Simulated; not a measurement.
Electron channels: speed against off-current

A short materials screen. A memory or back-end transistor wants light electrons for drive current and a wide gap for a vanishing off-current.

SnO2 serves as the reference. Temperature 350 K, k_BT = 0.03016 eV; N_c and N_v are scaled from 300 K as T^1.5.

**Data**

Computed with a plane-wave PAW program. gap: HSE06, on its own or a semilocal cell; electron mass: PBEsol, conductivity mass at 300 K from full bands, harmonic mean over directions; N_c, N_v: PBEsol, full bands at 300 K; conduction minimum: r²SCAN, band path. The D4 dispersion term is added in values of the row MgBr2 (CdI2 type). Cells of the HSE06 gaps: the r²SCAN cell for SnO2; the r²SCAN+D4 cell for MgBr2 (CdI2 type); its own cell for Rb2PtCl6 (Fm-3m, cF36). Band-transport values of SnO2, Rb2PtCl6 (Fm-3m, cF36): cell and atoms relaxed with PBEsol. Band-transport values of MgBr2 (CdI2 type): cell and atoms relaxed with PBEsol+d3bj.

Model: v = √(2k_BT/πm) = 3.346×10⁷ cm/s × √(k_BT/m), k_BT in eV and m in mₑ; log₁₀ n_i = ½ log₁₀(N_c N_v) + 1.5 log₁₀(T/300) − E_g/(2k_BT ln 10); relative velocity = v/v_ref.

```csv
crystal,E_g (eV),electron mass (mₑ),N_c (cm⁻³),N_v (cm⁻³),conduction minimum,injection velocity (10⁷ cm/s),log₁₀ n_i (cm⁻³),velocity (relative)
"SnO2 (rutile), reference",2.84,0.19,1.9e18,4.7e19,Γ,1.333,−1.4,1.00
MgBr2 (CdI2 type),5.61,0.27,3.5e18,5.1e19,Γ,1.118,−21.2,0.84
"Rb2PtCl6 (Fm-3m, cF36)",3.44,0.76,4.8e19,1.1e21,X ×3,0.667,−4.3,0.50
```

Runs started from generated or typed cells of the structure named: SnO2 (for some of its values). Not checked to be the ambient phase: MgBr2 (CdI2 type); Rb2PtCl6 (Fm-3m, cF36). Spin–orbit coupling is left out unless named; in separate runs it moves the gap by MgBr2 (CdI2 type) −0.14 eV (r²SCAN), Rb2PtCl6 (Fm-3m, cF36) −0.15 eV (r²SCAN); it moves the gap of SnO2 by under 0.05 eV.

**Worked example**

Worked for MgBr2 (CdI2 type):

1. v = 3.346 × √(0.03016/0.27) = 1.118 × 10⁷ cm/s
2. log n_i: ½ log₁₀(3.5e18 × 5.1e19) + 1.5 log₁₀(350/300) − 5.61/(2 × 0.03016 × 2.3026) = −21.2
3. relative velocity: 1.118/1.333 = 0.84

The steps for SnO2:

- v = 3.346 × √(0.03016/0.19) = 1.333 × 10⁷ cm/s
- log n_i: ½ log₁₀(1.9e18 × 4.7e19) + 1.5 log₁₀(350/300) − 2.84/(2 × 0.03016 × 2.3026) = −1.4

**Result**

In order of relative velocity, highest first: SnO2 (1.00 ± 0.13) ≈ MgBr2 (CdI2 type) (0.84 ± 0.10), Rb2PtCl6 (Fm-3m, cF36) (0.50 ± 0.063). The ± follows from allowances picked for this note (electron mass 25 %), carried to first order and added in quadrature, each row's own inputs moving alone; ≈ joins neighbours closer than their two ± added in quadrature. At the edge of that rule, so that a last digit could turn the call: SnO2 and MgBr2 (CdI2 type). Neither of the 2 others clearly beats the reference on this figure.

**Caveats**

Where spin–orbit coupling would split a band off the valence top, as in tetrahedral arsenides, selenides and heavier, N_v without it runs high. Real off-currents are set by defects, contacts and tunnelling long before the intrinsic limit. HSE06 gaps come from coarse meshes and special points. Where several phases of a formula are at hand, those over 0.1 eV/atom above the lowest were not drawn (by r²SCAN where it compared them, else by the largest value; a layered or molecular lowest phase counts only with a dispersion term); other phases could lie lower still. Crystals of Pb, Bi, Tl or Hg, those whose gap spin–orbit coupling moves by over 0.3 eV, and those of Te, I or Sb with no such test at hand were not drawn. Values belong to the structures named, which need not be the stable ones; other polymorphs differ. The rows are a sample and no shortlist: familiar crystals first, some related and some not, whatever their agreement with measurement; tables with many equal figures were not kept. Limits of the draw: gap of 0.5 to 6.5 eV, mass under 1.5 mₑ; for masses, a gap over 0.5 eV at their level and directions within a factor of 2; no unfamiliar magnets, and cubic perovskites only if shown or known to be stable. As a rule kept out of such tables: 4f compounds, open-shell compounds run without a Hubbard term, cells found unstable in the tests at hand, cells close to a higher symmetry, and runs set to a pressure or over 12 % in volume from the crystal's fullest run.
